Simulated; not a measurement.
A run. Input:

Input:
```yaml
crystal:
  lattice:
    - [6.5080604674, 0.0, 0.0]
    - [0.0, 3.9239326193, 0.0]
    - [0.0, 0.0, 7.2490114777]
  atoms:
    - { symbol: Zr, position: [0.5081398909, 0.25, 0.6952298756] }
    - { symbol: Zr, position: [0.4918601091, 0.75, 0.3047701244] }
    - { symbol: Zr, position: [0.9918601091, 0.75, 0.1952298756] }
    - { symbol: Zr, position: [0.0081398909, 0.25, 0.8047701244] }
    - { symbol: Si, position: [0.2808698161, 0.25, 0.0990049181] }
    - { symbol: Si, position: [0.7191301839, 0.75, 0.9009950818] }
    - { symbol: Si, position: [0.2191301839, 0.75, 0.5990049182] }
    - { symbol: Si, position: [0.7808698161, 0.25, 0.4009950818] }
    - { symbol: Cu, position: [0.8282463334, 0.75, 0.577183876] }
    - { symbol: Cu, position: [0.1717536666, 0.25, 0.422816124] }
    - { symbol: Cu, position: [0.6717536666, 0.25, 0.077183876] }
    - { symbol: Cu, position: [0.3282463334, 0.75, 0.922816124] }
kpoints:
  mp_grid: { grid: [7, 11, 6] }
  band_path:
    path:
      - [[0.0, 0.0, 0.0], [0.5, 0.0, 0.0], [0.5, 0.5, 0.0], [0.0, 0.5, 0.0], [0.0, 0.0, 0.0], [0.0, 0.0, 0.5], [0.5, 0.0, 0.5], [0.5, 0.5, 0.5], [0.0, 0.5, 0.5], [0.0, 0.0, 0.5]]  # Γ-X-S-Y-Γ-Z-U-R-T-Z
      - [[0.5, 0.0, 0.0], [0.5, 0.0, 0.5]]  # X-U
      - [[0.0, 0.5, 0.0], [0.0, 0.5, 0.5]]  # Y-T
      - [[0.5, 0.5, 0.0], [0.5, 0.5, 0.5]]  # S-R
    npoints: 9
hamiltonian:
  xc: r2scan
  pseudopotentials: { kind: paw }
scf:
  n_extra_bands: 24
  convergence: { dr2_threshold: 0.0000000001 }
  occupations: { method: gaussian, width: 0.05 }
checkpoint: { write: metal.run }
output:
  forces: true
  stress: true
  eigenvalues: true
  cutoff_correction: 700 eV
  dos:
    e_range: [-15.0, 12.0]
    de: 0.05
    nscf_kmesh: { grid: [10, 16, 9] }
    projected: { site_lists: { cell: [Cu, Si, Zr] } }
```

Output (shortened):

```
Pseudopotential: Zr, paw, valence charge 12
Pseudopotential: Si, paw, valence charge 4
Pseudopotential: Cu, paw, valence charge 19
Functional definition: r2SCAN
Crystal: 12 atoms, lattice volume = 185.119 Å³
Basis set: ecut = 500 eV, 4691 PW (Γ), exchange–correlation on 192×120×216 points (64 copies of the dense FFT grid, shifted against one another)
Bands: 94, of which v1, the nominal top of the filled ones, is band 70 counted from 1 (69 counted from 0)
Symmetry: 8 space group operations
Space group: Pnma (ITA 62), of the structure as read, at distance tolerance 5.7e-5 Å
k-points: 96 of 462
SCF iter   1: F=—  HF=-45869.859874 eV  |F-HF|=—  |Δ(HF+E_count)|=         —  Δρ=2.68e-2  dr2=1.05e0  dr2_τ=6.05e-2  ethr=1.77e-3  ⟨swp⟩=5.8  Hψ=32872  notcnv=0  defer=190
preconditioner: auto → Kerker (q_TF=auto, 2.604 Å⁻¹)
SCF iter   2: F=—  HF=-45870.013434 eV  |F-HF|=—  |Δ(HF+E_count)|=   1.54e-1  Δρ=2.11e-2  dr2=4.23e-1  dr2_τ=9.26e-3  ethr=7.47e-4  ⟨swp⟩=2.0  Hψ=14207  notcnv=0  defer=1673
SCF iter   3: F=—  HF=-45869.894302 eV  |F-HF|=—  |Δ(HF+E_count)|=   1.19e-1  Δρ=6.55e-3  dr2=9.43e-2  dr2_τ=5.47e-4  ethr=3.02e-4  ⟨swp⟩=2.0  Hψ=11237  notcnv=0  defer=1673
SCF iter   4: F=—  HF=-45869.878619 eV  |F-HF|=—  |Δ(HF+E_count)|=   1.57e-2  Δρ=1.99e-3  dr2=3.53e-3  dr2_τ=3.38e-4  ethr=6.73e-5  ⟨swp⟩=2.0  Hψ=11083  notcnv=0  defer=1677
SCF iter   5: F=—  HF=-45869.880248 eV  |F-HF|=—  |Δ(HF+E_count)|=   1.63e-3  Δρ=7.73e-4  dr2=1.15e-3  dr2_τ=2.28e-5  ethr=2.52e-6  ⟨swp⟩=2.0  Hψ=11207  notcnv=0  defer=1677
SCF iter   6: F=—  HF=-45869.880357 eV  |F-HF|=—  |Δ(HF+E_count)|=   1.09e-4  Δρ=4.26e-4  dr2=4.19e-4  dr2_τ=1.23e-6  ethr=8.20e-7  ⟨swp⟩=2.0  Hψ=10303  notcnv=0  defer=1677
SCF iter   7: F=—  HF=-45869.880349 eV  |F-HF|=—  |Δ(HF+E_count)|=   7.56e-6  Δρ=1.66e-4  dr2=6.07e-5  dr2_τ=1.14e-6  ethr=3.00e-7  ⟨swp⟩=2.0  Hψ=8133  notcnv=0  defer=1677
SCF iter   8: F=—  HF=-45869.880359 eV  |F-HF|=—  |Δ(HF+E_count)|=   9.56e-6  Δρ=2.68e-5  dr2=2.38e-6  dr2_τ=6.23e-8  ethr=4.34e-8  ⟨swp⟩=2.1  Hψ=9608  notcnv=0  defer=1677
SCF iter  12: F=-45869.880533 eV  HF=-45869.880533 eV  |F-HF|=2.91e-11  |Δ(HF+E_count)|=  1.31e-10  Δρ=1.17e-7  dr2=1.75e-11  dr2_τ=5.59e-13  ethr=1.00e-12  ⟨swp⟩=9.3  Hψ=42062  notcnv=0
SCF 1 converged in 12 iterations: F = -45869.880533 eV  dr2 = 1.75e-11
NSCF: frozen V_eff on 112 k-points
NSCF: frozen V_eff on 270 k-points
SCF converged after 12 iterations
Free energy (F): -45869.880533 eV
Harris-Foulkes:  -45869.880533 eV  (|F-HF|=2.91e-11)
Internal energy: -45869.875296 eV  (E = F + TS)
E sigma→0 (E₀):  -45869.877915 eV
Entropy (-TS):   -0.005237 eV (-0.436 meV/atom)
Estimated correction to a cutoff of 700 eV: -0.019368 eV
Fermi energy:    14.640143 eV
--- Per-component energies (eV) ---
  E_band       = -2018.816181
  E_kinetic    = 2700.207531
  E_local      = -23232.778928  (includes V_loc(G=0)·N_el)
  E_nonlocal   = 1972.925622
  E_hartree    = 10133.921141
  E_xc         = -1175.284253
  E_vxc        = -1559.943308  (∫ρ·V_xc dr)
  E_paw        = -20654.665034  (= ΣΔE_a)
  E_vpaw       = -2262.111366  (= ΣTr[D̂ρ^β])
  E_aug_tail   = 0.000634  (compensation charges beyond the density's cutoff)
  E_vtau       = 95.042037  (kinetic-family band-sum trace: ∫τ·v_τ [+ j·A + Jᵃ·Aᵃ] dr)
  E_ewald      = -15612.032879
  E_core_change = -2.169130  (= ΣΔE_core)
  E_smearing   = -0.005237  (= −TS)
  E_closure    =  0.000000  (closes the sum)
  Σ components = -45869.880533   (vs F -45869.880533, Δ=0.00e0)
  [band-id]    e_kinetic+e_local+e_nonlocal+2·e_hartree+e_vxc+e_vpaw+e_augmentation_tail+e_vtau = -2018.815496   (vs E_band -2018.816181, Δ=6.86e-4)
--- Forces (eV/Å), atoms counted from 1 ---
  atom   1  Zr    -0.00104694     0.00000000    -0.00010709
  atom   2  Zr     0.00104694     0.00000000     0.00010709
  atom   3  Zr     0.00104694     0.00000000    -0.00010709
  atom   4  Zr    -0.00104694     0.00000000     0.00010709
  atom   5  Si    -0.00642337     0.00000000    -0.00034434
  atom   6  Si     0.00642337     0.00000000     0.00034434
  atom   7  Si     0.00642337     0.00000000    -0.00034434
  atom   8  Si    -0.00642337     0.00000000     0.00034434
  atom   9  Cu    -0.00323024     0.00000000     0.00152112
  atom  10  Cu     0.00323024     0.00000000    -0.00152112
  atom  11  Cu     0.00323024     0.00000000     0.00152112
  atom  12  Cu    -0.00323024     0.00000000    -0.00152112
  max |Σ_I F_I| component: 1.47e-17 eV/Å
--- Stress (GPa, compression-positive) ---
        0.008604       0.000000       0.000000
        0.000000       0.013235       0.000000
        0.000000       0.000000      -0.011594
  P = ⅓ Tr σ = 0.0034 GPa (0.034 kbar)
--- Band table (eV; the first three rows and the last of 96) ---
  k-point 0: bands = ["-102.6721", "-102.6721", "-102.6720", "-102.6720", "-58.5221", "-58.5221", "-58.5220", "-58.5220", "-58.5096", "-58.5096", "-58.5083", "-58.5083", "-58.3995", "-58.3995", "-58.3976", "-58.3975", "-35.7930", "-35.7706", "-35.7611", …
  k-point 1: bands = ["-102.6721", "-102.6721", "-102.6720", "-102.6720", "-58.5221", "-58.5221", "-58.5220", "-58.5220", "-58.5096", "-58.5096", "-58.5083", "-58.5083", "-58.3995", "-58.3995", "-58.3976", "-58.3975", "-35.7920", "-35.7741", "-35.7577", …
  k-point 2: bands = ["-102.6721", "-102.6721", "-102.6720", "-102.6720", "-58.5221", "-58.5221", "-58.5221", "-58.5220", "-58.5096", "-58.5096", "-58.5083", "-58.5083", "-58.3995", "-58.3995", "-58.3976", "-58.3975", "-35.7893", "-35.7798", "-35.7521", …
  k-point 95: bands = ["-102.6720", "-102.6720", "-102.6720", "-102.6720", "-58.5220", "-58.5220", "-58.5220", "-58.5220", "-58.5093", "-58.5093", "-58.5091", "-58.5091", "-58.3986", "-58.3986", "-58.3984", "-58.3984", "-35.7657", "-35.7657", "-35.7582", …
```

Cost: around 9 core-minutes (rough) on shared cores.

The workflow started from a Materials Project entry (that database holds measured and hypothetical structures alike); the Crystallography Open Database copy checked does not list it. Its standing as an ambient phase is unchecked. Symmetry was held in the r²SCAN relaxation; its stability against distortions is not shown here. The run is not spin-polarised. Spin–orbit coupling is left out wherever it is not named.

Potentials: the later of the program's two PAW sets.

The program is a plane-wave DFT code.
